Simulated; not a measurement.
PSi₃₁:
```xyz
32
Lattice="-5.4551 5.4551 5.4551 5.4551 -5.4551 5.4551 5.4551 5.4551 -5.4551" Properties=species:S:1:pos:R:3 pbc="T T T"
P      0.0000     0.0000     0.0000
Si     0.0000     0.0000     5.4551
Si     0.0000     5.4551     0.0000
Si     5.4551     0.0000     0.0000
Si     1.3716     4.0956    -1.3716
Si     1.3594     4.0834     4.0834
Si    -4.0957     4.0957     4.0957
Si     1.3716    -1.3716     4.0956
Si     5.4729    -2.7337     2.7337
Si    -0.0178     2.7214     2.7214
Si     5.4372     2.7337     2.7337
Si     5.4729     2.7337    -2.7337
Si     1.3593     1.3593     1.3593
Si     1.3716     1.3716     6.8145
Si     1.3716     6.8145     1.3716
Si     6.8145     1.3716     1.3716
Si    -2.7337     5.4729     2.7337
Si     2.7214    -0.0178     2.7214
Si     2.7337     5.4729    -2.7337
Si     2.7337     5.4372     2.7337
Si     4.0834     4.0834     1.3594
Si     4.0957     4.0957    -4.0957
Si     4.0956    -1.3716     1.3716
Si    -1.3716     4.0956     1.3716
Si     2.7214     2.7214    -0.0178
Si     2.7337     2.7337     5.4372
Si    -2.7337     2.7337     5.4729
Si     2.7337    -2.7337     5.4729
Si     4.0956     1.3716    -1.3716
Si     4.0834     1.3594     4.0834
Si    -1.3716     1.3716     4.0956
Si     4.0957    -4.0957     4.0957
```

Relaxed with PBE. Special points in fractions of this cell's reciprocal vectors: Γ (0.000, 0.000, 0.000); H (0.500, -0.500, 0.500); N (0.000, 0.000, 0.500); P (0.250, 0.250, 0.250).

**Question.** List the band energies nearest the Fermi level at these points for PBE (plane waves, PAW).

**Answer.** In eV from the Fermi level; about four levels below and three above (degenerate sets whole), none deeper than 8.9 eV; points with the same levels are listed once.

```tsv
k	below	above
Γ	-0.15 -0.15 -0.15 -0.12 -0.12	1.11 1.37 1.37 1.37
H	-2.04 -2.04 -2.04 -0.07	0.19 0.19 0.19
N	-2.41 -2.41 -2.37 -1.33 -1.13	0.20 0.40 0.87
P	-1.58 -1.58 -1.58 -1.58 -1.58	0.17 0.54 0.54 0.54
```

Space group I-43m. The start of the workflow was typed in or built on a structure type; neither database checked (COD, Materials Project) lists it. Whether it is the stable phase at ambient conditions was not checked. The PBE relaxation kept the symmetry of its start; whether a distortion lowers the energy is not shown.

Potentials: the later of the program's two PAW sets.
